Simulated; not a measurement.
## Sr₃AlN₃, one structure, two calculations

Cell: a computed structure from the Materials Project (it need not be an observed phase), taken as it stands.

Space group P6_3/m (No. 176); a = 7.6614, c = 5.3959 Å, γ = 120.00°.

```csv
site,Wyckoff,site symmetry,x,y,z
Sr,6h,m..,0.9278,0.6406,0.2500
Al,2c,-6..,0.6667,0.3333,0.7500
N,6h,m..,0.8939,0.5895,0.7500
```

One atom of each set is listed.

First run. Level of theory: DFT, PBE, plane waves and PAW, scalar-relativistic, 420 eV cutoff, Γ-centred 4×4×5 k-points, Fermi–Dirac smearing 0.02 eV.

```csv
site,V_zz (10²¹ V/m²),η
Sr,11.16,0.03
Al,6.81,0.00
N,-1.97,0.37
```

Second run. The same atoms and settings, except that the functional is r2SCAN and the cutoff is 500 eV.

Problem. Given the first result, estimate the second.

Solution. 

```json
{"site": "Sr", "V_zz": "11.52", "η": "0.03", "change of V_zz": "+0.36"}
{"site": "Al", "V_zz": "6.73", "η": "0.00", "change of V_zz": "-0.08"}
{"site": "N", "V_zz": "-2.16", "η": "0.32", "change of V_zz": "-0.19"}
```

The largest change of V_zz is on Sr, from 11.16 to 11.52. In per cent, |V_zz| changes by +3 on Sr, -1 on Al, +10 on N (all sites that start above 0.5).

Without spin–orbit coupling (the program notes it for Sr) the gradients can shift by some per cent, and by up to a factor of two, as the program warns.
For the first run: With a gap of 0.5 eV on this mesh, the gradients can still move by some per cent as the k-mesh gets denser.
For the second run: With these PAW files V_zz is typically within 2 to 3 % of all-electron values, but misses above 10 % occur on Al.

Time and hardware: of two timed runs behind this (inputs of 14 atoms), the shorter took 19 s of wall time and the longer 38 s, on one thread of Intel Xeon Platinum 8259CL (Skylake/Cascade Lake). Launch command: `dft run input.yaml --threads 1 --pin off --max-ram 2560MiB --backend cpu --events-out ev --progress --plain --runs-dir out`. The hosts were shared with other jobs. The program was a development build.
